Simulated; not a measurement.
Computed properties of K₃Sb

K₃Sb:
```
CELL_PARAMETERS angstrom
      0.00000     4.27801     4.27801
      4.27801     0.00000     4.27801
      4.27801     4.27801     0.00000
ATOMIC_POSITIONS crystal
  K  0.50000 0.50000 0.50000
  K  0.75000 0.75000 0.75000
  K  0.25000 0.25000 0.25000
  Sb 0.00000 0.00000 0.00000
```

Space group Fm-3m (No. 225); conventional cell a = b = c = 8.5560 Å, α = β = γ = 90.00°.

Method: PBE (plane waves, PAW). The cell and atoms are relaxed at this level. Other levels are named where they apply.

**Cell and energy**

```
Item                                                          Result
-----------------------------------------------------  -------------
Volume per atom                                             39.15 Å³
Density                                                   2.54 g/cm³
Formation energy from the elements (no fitted shifts)  -0.39 eV/atom
```

**Electronic structure**

```
Property                                                                                                           Result
--------------------------------------------------------------  ---------------------------------------------------------
Band gap                                                                                                 0.67 eV (direct)
Valence-band maximum                                                                                                 at Γ
Conduction-band minimum                                                                                              at Γ
Electron effective mass                                                                               0.11 mₑ (isotropic)
Weight of the conduction-edge state by species (Voronoi cells)                                            K 82 %, Sb 18 %
Hole effective mass, band 1 of 3 at the edge                       9.4 along [100], 9.4 along [110], 5.5 along [111] (mₑ)
Hole effective mass, band 2 of 3 at the edge                       9.4 along [100], 4.5 along [110], 5.5 along [111] (mₑ)
Hole effective mass, band 3 of 3 at the edge                    0.12 along [100], 0.13 along [110], 0.13 along [111] (mₑ)
Weight of the valence-edge state by species (Voronoi cells)                                               Sb 73 %, K 27 %
```

**Mechanics**

```
Quantity                              Result
----------------------------------  --------
Bulk modulus (Birch–Murnaghan fit)  131 kbar
Pressure derivative B′                   4.3
```

The workflow started from a Materials Project entry (that database holds measured and hypothetical structures alike); the Crystallography Open Database files this formula in space group No. 225, but the cells were not matched. Whether it is the stable phase at ambient conditions was not checked. The PBE relaxation kept the symmetry of its start; its stability against distortions is not shown here. The references are the lowest solids computed at this level, not always the standard phases. Spin–orbit coupling is left out wherever it is not named.

Potentials: the later of the program's two PAW sets.
